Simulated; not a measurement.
TaTe:
```cif
data_Ta4Te4
_chemical_formula_sum 'Te4 Ta4'
_space_group_name_H-M_alt 'Cmcm'
_space_group_IT_number 63
_space_group_name_Hall '-C 2c 2'
_cell_length_a 3.55926
_cell_length_b 10.06679
_cell_length_c 4.68994
_cell_angle_alpha 90.000
_cell_angle_beta 90.000
_cell_angle_gamma 90.000
loop_
_atom_site_label
_atom_site_type_symbol
_atom_site_symmetry_multiplicity
_atom_site_Wyckoff_symbol
_atom_site_fract_x
_atom_site_fract_y
_atom_site_fract_z
_atom_site_occupancy
Te1 Te 4 c 0.00000 0.36255 0.25000 1
Ta1 Ta 4 c 0.00000 0.07865 0.25000 1
```
(The calculation used a cell of 4 atoms; values per cell refer to that cell.)

This is the PBEsol-relaxed structure.

### Question
All from DFT-PBEsol with PAW potentials, unless another level is named. Predict the bulk modulus (Birch–Murnaghan fit).

### Answer
119 GPa.

### Question
And the highest zone-centre frequency?

### Answer
200 cm^-1.

The start of the workflow was typed in or built on a structure type; neither database checked (COD, Materials Project) lists it. Whether it is the stable phase at ambient conditions was not checked. The cell was relaxed with PBEsol under the symmetry of its start; its stability against distortions is not shown here. The run is not spin-polarised. As this level gives no gap, phonon frequencies hold no LO–TO term and depend on the k-mesh and smearing (Fermi–Dirac, 0.1 eV here). Scalar-relativistic: spin–orbit coupling is off unless named, which matters more the heavier the elements.

Potentials: the earlier of the program's two PAW sets. The files were generated under PBE; for other functionals the program regenerates the frozen cores, and for LDA and PBEsol the local potential too.
